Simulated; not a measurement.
A starting guess for ZrRu:

```yaml
crystal:
  lattice:
    - [3.25000, 0.00000, 0.00000]
    - [0.00000, 3.25000, 0.00000]
    - [0.00000, 0.00000, 3.25000]
  atoms:
    - { symbol: Ru, position: [0.00000, 0.00000, 0.00000] }
    - { symbol: Zr, position: [0.50000, 0.50000, 0.50000] }
```

Task: What pressure does PBEsol (plane waves, PAW) find here?

Result: -3.1 GPa.

Task: Cell and atoms are relaxed under the start's symmetry. What changes?

Result: The volume shrinks by 1.6 % and the energy changes by -3 meV/atom; space group Pm-3m. Structure at the end of this first relaxation, on a coarse k-mesh:
```yaml
crystal:
  lattice:
    - [3.23245, 0.00000, 0.00000]
    - [0.00000, 3.23245, 0.00000]
    - [0.00000, 0.00000, 3.23245]
  atoms:
    - { symbol: Ru, position: [0.00000, 0.00000, 0.00000] }
    - { symbol: Zr, position: [0.50000, 0.50000, 0.50000] }
```

The workflow started from an entry of the Crystallography Open Database (COD). Its standing as an ambient phase is unchecked. The PBEsol relaxation kept the symmetry of its start; its stability against distortions is not shown here. The run is not spin-polarised.

Potentials: the later of the program's two PAW sets.
